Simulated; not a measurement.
## Ca3AsP: what changed settings do

All trials start from this input:

```yaml
crystal:
  lattice:
    - [5.333899, 0.0, 0.0]
    - [0.0, 5.333899, 0.0]
    - [0.0, 0.0, 5.333899]
  atoms:
    - { symbol: Ca, position: [0.0, 0.5, 0.5] }
    - { symbol: Ca, position: [0.5, 0.0, 0.5] }
    - { symbol: Ca, position: [0.5, 0.5, 0.0] }
    - { symbol: P, position: [0.5, 0.5, 0.5] }
    - { symbol: As, position: [0.0, 0.0, 0.0] }
basis:
  ecutwfc: 420
kpoints:
  mp_grid: { grid: [4, 4, 4] }
hamiltonian:
  xc: pbe
scf:
  occupations: { method: gaussian, width: 0.1 }
output:
  forces: true
  stress: true
  eigenvalues: true
```

Command:

```bash
dft run input.yaml --threads 1 --pin off --max-ram 1331MiB --backend cpu --events-out ev --progress --plain --runs-dir out
```

The run converges in 7 SCF iterations on 10 irreducible k-points: pressure -0.09 GPa.

The inputs are trials, many of them unsound on purpose. Their numbers show the effect of the settings and aren't properties of the material. Each trial's input is given as a difference from the reference's; energies are extrapolated to zero smearing where there is one, and pressure is positive in compression. Charged cells sit in a uniform background, and their pressures hang on that convention.

Question: Trial 1:

```diff
 basis:
-  ecutwfc: 420
+  ecutwfc: "16 Ha"
+  ecutrho_ratio: 5
+  precision: f64
 kpoints:
-  mp_grid: { grid: [4, 4, 4] }
+  mp_grid: { grid: [1, 1, 1], shift: [0.5, 0.5, 0] }
 hamiltonian:
-  xc: pbe
+  xc: rpbe
 scf:
-  occupations: { method: gaussian, width: 0.1 }
+  occupations: { method: fermi_dirac }
+  mixing: { algorithm: msr1, ndim: 6 }
+  convergence: { dr2_threshold: "1e-10 eV" }
+  max_iter: 64
```

What happens?

Answer: The run converges in 11 SCF iterations on 1 irreducible k-point: pressure -1.42 GPa, gap on the sampled k-points 1.99 eV.

Question: Trial 2:

```diff
 hamiltonian:
-  xc: pbe
+  xc: hse03
 scf:
+  max_iter: 81
 output:
+  band_gap: true
```

What does the program give?

Answer: The program refuses the input:

```text
Error: YAML parse error: error: line 17 column 7: hamiltonian.xc: unknown variant `hse03`, expected one of `lda`, `lda-pw`, `pw92`, `pbe`, `pbesol`, `rpbe`, `revpbe`, `blyp`, `pbe0`, `revpbe0`, `b3lyp`, `b3lyp5`, `hse06`, `wpbeh`, `hiss`, `lc_wpbe`, `cam_b3lyp`, `hf`, `r2scan` …
```

Next try, with these keys changed back:

```diff
 hamiltonian:
-  xc: hse03
+  xc: pbe
```

The program refuses the input:

```text
Error: YAML parse error: error: line 25 column 3: unknown field `band_gap`, expected one of write_density, write_potential, write_potential_components, volumetric_format, write_bands, fatbands, populations, hubbard, elf, band_densities, bader, dos, optics, efg, charged_corrections, wannier …
```

Next try, without the unknown key:

```diff
 output:
-  band_gap: true
```

The run converges in 7 SCF iterations on 10 irreducible k-points: the reference's energy to 0.01 meV per atom, pressure -0.09 GPa.

Question: Trial 3 (origin moved):

```diff
 crystal:
   atoms:
-    - { symbol: Ca, position: [0.0, 0.5, 0.5] }
-    - { symbol: Ca, position: [0.5, 0.0, 0.5] }
-    - { symbol: Ca, position: [0.5, 0.5, 0.0] }
-    - { symbol: P, position: [0.5, 0.5, 0.5] }
-    - { symbol: As, position: [0.0, 0.0, 0.0] }
+    - { symbol: Ca, position: [0.394, 0.888, 1.327] }
+    - { symbol: Ca, position: [0.894, 0.388, 1.327] }
+    - { symbol: Ca, position: [0.894, 0.888, 0.827] }
+    - { symbol: P, position: [0.894, 0.888, 1.327] }
+    - { symbol: As, position: [0.394, 0.388, 0.827] }
+total_charge: 0.25
 kpoints:
-  mp_grid: { grid: [4, 4, 4] }
+  mp_grid: { grid: [1, 1, 1] }
 hamiltonian:
+  dispersion: none
 output:
-  eigenvalues: true
+  eigenvalues: false
+  dos: {}
```

How does this run end?

Answer: The run converges in 9 SCF iterations on 1 irreducible k-point: pressure 18.66 GPa (with the neutralising background of the charged cell), no gap.

Question: Trial 4:

```diff
 basis:
-  ecutwfc: 420
+  ecutwfc: 330
 kpoints:
-  mp_grid: { grid: [4, 4, 4] }
+  mp_grid: { grid: [2, 3, 3] }
+  band_path: { path: [VBM, CBM], npoints: 5 }
 scf:
-  occupations: { method: gaussian, width: 0.1 }
+  occupations: { method: gaussian, width: 0.16 }
```

How does this run end?

Answer: The run converges in 7 SCF iterations on 6 irreducible k-points: energy 46.6 meV per atom above the reference, pressure 0.22 GPa. It warns that the cutoff lies under the recommended one, 420 eV for these potentials; that the mesh lowers the symmetry.

Question: Trial 5 (strained):

```diff
 crystal:
   lattice:
-    - [5.333899, 0.0, 0.0]
-    - [0.0, 5.333899, 0.0]
-    - [0.0, 0.0, 5.333899]
+    - [5.4882163572, -0.1625927226, 0.0684003289]
+    - [-0.1625927226, 5.4067733053, -0.2094220194]
+    - [0.0684003289, -0.2094220194, 4.8635272933]
 basis:
-  ecutwfc: 420
+  ecutwfc: "22 Ry"
+  precision: f64
 kpoints:
-  mp_grid: { grid: [4, 4, 4] }
+  mp_grid: { grid: [1, 1, 1] }
 hamiltonian:
+  dispersion: d3bjatm
 scf:
+  n_extra_bands: 2
+  max_iter: 30
+  convergence: { dr2_threshold: "1e-10 eV" }
```

How does this run end?

Answer: The run converges in 18 SCF iterations on 1 irreducible k-point: pressure 19.90 GPa. It warns that the cutoff lies under the recommended one, 420 eV for these potentials.

Question: Trial 6:

```diff
 kpoints:
-  mp_grid: { grid: [4, 4, 4] }
+  mp_grid: { grid: [2, 4, 2], shift: [0, 0, 0.5] }
```

What happens?

Answer: The run converges in 7 SCF iterations on 6 irreducible k-points: energy 5.36 meV per atom below the reference, pressure -0.14 GPa, gap on the sampled k-points 1.51 eV. It warns that the mesh lowers the symmetry.

Question: Trial 7:

```diff
 basis:
+  ecutrho_ratio: 5
 kpoints:
-  mp_grid: { grid: [4, 4, 4] }
+  mp_grid: { grid: [1, 4, 1], shift: [0.5, 0.5, 0] }
 hamiltonian:
-  xc: pbe
+  xc: rpbe
 scf:
+  n_extra_bands: 30
+  max_iter: 60
```

How does this run end?

Answer: The run converges in 8 SCF iterations on 2 irreducible k-points: pressure 0.70 GPa, gap on the sampled k-points 2.18 eV. It warns that the mesh lowers the symmetry.

Question: Trial 8:

```diff
+total_charge: 2
 scf:
+  n_extra_bands: 1
```

What happens?

Answer: The run converges in 10 SCF iterations on 10 irreducible k-points: pressure 9.68 GPa (with the neutralising background of the charged cell), no gap.

Question: Trial 9:

```diff
 basis:
-  ecutwfc: 420
+  ecutwfc: 350
+  ecutrho_ratio: 3
 scf:
-  occupations: { method: gaussian, width: 0.1 }
+  occupations: { method: gaussian }
+  max_iter: 80
+  convergence: { dr2_threshold: "1e-10 eV" }
```

What does the program give?

Answer: The run converges in 9 SCF iterations on 10 irreducible k-points: energy 2.24 meV per atom above the reference, pressure -0.08 GPa. It warns that the cutoff lies under the recommended one, 420 eV for these potentials.

Question: Trial 10:

```diff
 basis:
-  ecutwfc: 420
+  ecutwfc: 520
 scf:
-  occupations: { method: gaussian, width: 0.1 }
+  occupations: { method: fixed }
+  self_checks: high
```

How does this run end?

Answer: The run converges in 6 SCF iterations on 10 irreducible k-points: energy 0.38 meV per atom below the reference, pressure -0.10 GPa, gap on the sampled k-points 0.19 eV.

Wall times with 5 atoms in the input, where recorded: PBE+D3(BJ)+ATM single point, 2 s; RPBE single point (2 runs), 2.9 to 3.3 s each; PBE single point (8 runs), 2.1 to 15 s each. They ran on one thread (processor not recorded). This isn't a like-for-like benchmark. The program was a development build.
